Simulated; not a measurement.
**Ti$_{2}$GeC: computed property card**

Ti₂GeC:
```xyz
8
Lattice="3.0851 0.0000 0.0000 -1.5426 2.6718 0.0000 0.0000 0.0000 12.9043" Properties=species:S:1:pos:R:3 pbc="T T T"
Ti     1.5426     0.8906     7.6044
Ti     0.0000     1.7812     5.2998
Ti     0.0000     1.7812     1.1523
Ti     1.5426     0.8906    11.7520
Ge     1.5426     0.8906     3.2261
Ge     0.0000     1.7812     9.6782
C      0.0000     0.0000     6.4521
C      0.0000     0.0000     0.0000
```

Space group P6_3/mmc (No. 194); conventional cell a = b = 3.0851 Å, c = 12.9043 Å, α = β = 90.00°, γ = 120.00°.

Method: DFT-r²SCAN with PAW potentials. Structure relaxed to zero pressure with the same functional. Other levels are named where they apply.

Cell and energy:

```json
{
 "volume_per_atom": "13.30 Å³",
 "density": "5.63 g/cm³",
 "Formation energy from the elements (no fitted shifts)": "-0.89 eV/atom"
}
```

Electronic structure:

```json
{
 "electronic_character": "metallic (no gap)",
 "Density of states at the Fermi level": "0.35 states/eV per atom (mean over ±0.08 eV)",
 "Gap with spin–orbit coupling": "none (metallic)"
}
```

Mechanics:

```json
{
  "Bulk modulus (Birch–Murnaghan fit)": "166 GPa",
  "Pressure derivative B′": "4.3",
  "Elastic constants (relaxed ions, GPa)": "C11 = 306, C12 = 85.0, C13 = 99.1, C33 = 317, C44 = 129",
  "mechanical_stability": "stable (all eigenvalues of C positive)",
  "hill_bulk_and_shear_moduli": "166 and 116 GPa",
  "Young's modulus": "283 GPa",
  "Poisson's ratio": "0.22",
  "debye_temperature_from_the_elastic_constants": "632 K"
}
```

Phonons:

```json
{
  "highest_zone_centre_frequency": "627 cm⁻¹",
  "zone_centre_stability": "no imaginary mode at Γ"
}
```

Charges:

```json
{
  "bader_charges": "Ti +1.54, Ge -1.03, C -2.04 e"
}
```

The workflow started from a Materials Project entry (that database holds measured and hypothetical structures alike); the Crystallography Open Database copy checked does not list it. Its standing as an ambient phase is unchecked. Symmetry was held in the r²SCAN relaxation. No spin polarisation was allowed. As this level gives no gap, shear constants depend on the k-mesh and smearing (Fermi–Dirac, 0.1 eV here). As this level gives no gap, phonon frequencies hold no LO–TO term and depend on the k-mesh and smearing (Fermi–Dirac, 0.1 eV here). The references are the lowest solids computed at this level, not always the standard phases. Spin–orbit coupling is left out wherever it is not named.

Potentials: the later of the program's two PAW sets.
